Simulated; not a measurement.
hypothetical SnS2 (rutile)

Space group P4₂/mnm (No. 136); a = b = 6.0706 Å, c = 3.7875 Å, α = β = γ = 90.00°

```csv
atom,site,symmetry,x,y,z
Sn,2a,m.mm,0.0000,0.0000,0.0000
S,4f,m.2m,0.3067,0.3067,0.0000
```

Grid over V/V₀ and (c/a)/(c/a)₀, subscript 0 meaning the relaxed cell; the conventional c axis lies along z; no internal relaxation.

Level of theory: PBEsol (plane waves to 420 eV, PAW, scalar-relativistic). k mesh 6×6×9 (Γ-centred), Fermi-Dirac smearing 0.05 eV. Compression counts positive. As the atoms are clamped, bonds stretch with the cell, which overstates energies and stresses. With partly filled bands, the response to shear is sensitive to the k mesh, so small differences along c/a are uncertain. At this level the bands of SnS2 touch or barely overlap. SnS2 was placed on the rutile prototype; in this space group it isn't among the measured cells at hand, so it is a hypothetical phase, unless it forms under other conditions; the measured ambient cells at hand have space group No. 164. SnS2 was relaxed with its symmetry unable to fall. The PAW data are the program's earlier set. The last digit holds for this mesh only.

Changes of σzz (GPa) from the point V/V₀ = 1.000, (c/a)/(c/a)₀ = 1.000 when one coordinate moves alone (two changes are said to add if the coupling is within 5 % of the smaller one, nearly so within 20 %):

```
point                               change
----------------------------------  ------
V/V₀ = 1.000, (c/a)/(c/a)₀ = 0.880    9.13
V/V₀ = 1.000, (c/a)/(c/a)₀ = 0.940    3.66
V/V₀ = 0.960, (c/a)/(c/a)₀ = 1.000    4.05
V/V₀ = 0.980, (c/a)/(c/a)₀ = 1.000    1.91
V/V₀ = 1.020, (c/a)/(c/a)₀ = 1.000   -1.70
V/V₀ = 1.040, (c/a)/(c/a)₀ = 1.000   -3.21
V/V₀ = 1.000, (c/a)/(c/a)₀ = 1.060   -2.48
V/V₀ = 1.000, (c/a)/(c/a)₀ = 1.120   -4.25
```

Task: Do the two effects add at V/V₀ = 1.040, (c/a)/(c/a)₀ = 0.940? Give the computed change.

Result: The sum of the single changes is -3.21 + (3.66) = 0.45; the calculation gives -0.04, so the coupling contributes -0.49 (under 20 % of the smaller single change, nearly additive).

Task: What is the change at V/V₀ = 0.960, (c/a)/(c/a)₀ = 0.880, where both move, and how far is it from the sum?

Result: The sum of the single changes is 4.05 + (9.13) = 13.18; the calculation gives 14.43, so the coupling contributes 1.25 (over 20 % of the smaller single change, not additive).

Task: Do the two effects add at V/V₀ = 1.020, (c/a)/(c/a)₀ = 0.880? Give the computed change.

Result: The sum of the single changes is -1.70 + (9.13) = 7.43; the calculation gives 6.86, so the coupling contributes -0.57 (over 20 % of the smaller single change, not additive).

(A scan under strain: stresses follow from slopes of the energy per volume, elastic moduli from its curvatures.)
